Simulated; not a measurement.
In r²SCAN in a plane-wave PAW code, Te2Ru in the orthorhombic phase (Pnnm; Te on 4g, Ru on 2a) relaxes to a = 5.334 Å, b = 6.441 Å, c = 4.039 Å. Te has 4 nearest neighbours from 2.64 Å (tetrahedral); Ru has 6 nearest neighbours from 2.64 Å (octahedral). Against the elements it lies at -0.40 eV/atom, with no fitted shifts.

It is gapped at this level: 0.52 eV (indirect).

The first step of the workflow began from a Materials Project structure, measured or hypothetical; the Crystallography Open Database files this formula in space group No. 58, but the cells were not matched. Its standing as an ambient phase is unchecked. The r²SCAN relaxation kept the symmetry of its start; its stability against distortions is not shown here. No spin polarisation was allowed. The references are the lowest solids computed at this level, not always the standard phases. Spin–orbit coupling is left out wherever it is not named.

Potentials: the earlier of the program's two PAW sets. The files were generated under PBE; for other functionals the program regenerates the frozen cores, and for LDA and PBEsol the local potential too.
